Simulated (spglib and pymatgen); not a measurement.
## As$_{2}$Se$_{3}$ in P2₁/c

```cif
data_As8Se12
_chemical_formula_sum 'As8 Se12'
_space_group_name_H-M_alt 'P21/c'
_space_group_IT_number 14
_space_group_name_Hall '-P 2ybc'
_cell_length_a 4.49068
_cell_length_b 10.37672
_cell_length_c 12.82928
_cell_angle_alpha 90.000
_cell_angle_beta 110.025
_cell_angle_gamma 90.000
loop_
_atom_site_label
_atom_site_type_symbol
_atom_site_symmetry_multiplicity
_atom_site_Wyckoff_symbol
_atom_site_fract_x
_atom_site_fract_y
_atom_site_fract_z
_atom_site_occupancy
As1 As 4 e 0.38035 0.19738 0.26337 1
As2 As 4 e 0.10885 0.32190 0.48494 1
Se1 Se 4 e 0.13109 0.62425 0.09910 1
Se2 Se 4 e 0.31430 0.40038 0.34418 1
Se3 Se 4 e 0.54863 0.29359 0.11957 1
```

### Question
How many optical modes are there at Γ, of which symmetry, and which show in IR and Raman spectra?

### Answer
Point group 2/m, 20 atoms in the primitive cell, 60 modes. Γ = 15Ag + 15Bg + 15Au + 15Bu. Acoustic: Au + 2Bu. IR active: 14Au + 13Bu. Raman active: 15Ag + 15Bg. Silent: none. (Labels as in phonopy's character tables, standard setting.)

Coordinates from mp-909 of the Materials Project (computed, not measured). Analysis: spglib and pymatgen, 0.01 Å.
